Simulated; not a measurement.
The relaxed structure here is a generated cell of Bi2Se3: the first start was made by a random draw of sites in a space group, and the end was not matched to a known phase here, so it may be hypothetical. Known forms of Bi2Se3 include space group No. 166.

One stationary structure of Bi2Se3. Computed with r2SCAN (plane waves to 500 eV, PAW, scalar-relativistic).

```cif
data_Bi2Se3
_chemical_formula_sum 'Bi2 Se3'
_space_group_name_H-M_alt 'P 1'
_space_group_IT_number 1
_cell_length_a 7.29993
_cell_length_b 7.29993
_cell_length_c 7.29993
_cell_angle_alpha 141.904
_cell_angle_beta 141.904
_cell_angle_gamma 54.974
loop_
_space_group_symop_operation_xyz
  'x, y, z'
loop_
_atom_site_label
_atom_site_type_symbol
_atom_site_fract_x
_atom_site_fract_y
_atom_site_fract_z
_atom_site_occupancy
Bi1 Bi 0.13101 0.13101 0.00000 1
Bi2 Bi 0.86899 0.86899 0.00000 1
Se1 Se 0.75000 0.25000 0.50000 1
Se2 Se 0.25000 0.75000 0.50000 1
Se3 Se 0.50000 0.50000 0.00000 1
```

### Question
Determine the symmetry and give the standard cell with its independent sites.

### Answer
Space group I4/mmm (No. 139); a = 4.765 Å, b = 4.765 Å, c = 12.952 Å, α = 90.00°, β = 90.00°, γ = 90.00°

```json
[
 {"atom": "Bi", "site": "4e", "symmetry": "4mm", "x": "0.0000", "y": "0.0000", "z": "0.1310"},
 {"atom": "Se", "site": "4d", "symmetry": "-4m2", "x": "0.0000", "y": "0.5000", "z": "0.2500"},
 {"atom": "Se", "site": "2b", "symmetry": "4/mmm", "x": "0.0000", "y": "0.0000", "z": "0.5000"}
]
```

### Question
Give the shortest distances between elements (the closest pairs, up to four, under 3.6 Å).

### Answer
Bi–Se 2.84 Å; Se–Se 3.37 Å; Bi–Bi 3.39 Å.

The volume per atom is 29.41 Å³ and the band gap comes out as no gap (metallic). The density of states at the Fermi level is about 0.18 states/eV/atom (0.05 eV Fermi–Dirac broadening, 14×14×14 k-mesh).

No spin polarisation in the result.

The run could not lose the symmetry of its start: the end is stationary, and may be a saddle point rather than a minimum.
